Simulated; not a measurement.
Y2N (anti-CdI2 type), relaxed with PBEsol (plane waves, PAW): a = 3.464 Å, b = 3.464 Å, c = 5.929 Å, α = 90.00°, β = 90.00°, γ = 120.00°.

| Quantity | Value |
|---|---|
| ΔH_f (eV/atom) | -1.16 |
| B₀ by P(V) fit (GPa) | 75.6 |

**Question.** The same phase is relaxed and computed with r²SCAN in the same code. What are the cell and these values now?

**Answer.** a = 3.5153 Å, b = 3.5153 Å, c = 5.9622 Å, α = 90.00°, β = 90.00°, γ = 120.00°.

- ΔH_f (eV/atom) = -1.20
- B₀ by P(V) fit (GPa) = 77.4

Constructed cells (a structure type filled with these elements, in neither database checked): Y2N, anti-CdI2 type. All cells were relaxed under the symmetry of their starts (and spin orders); stability against distortions was not tested throughout. Rows with no word on spin ran without spin polarisation. Spin–orbit coupling is left out wherever it is not named.

Potentials: the later of the program's two PAW sets.

The program is a plane-wave DFT code.

Formation energies count from the lowest solids of the elements computed at the same level, not from gases.
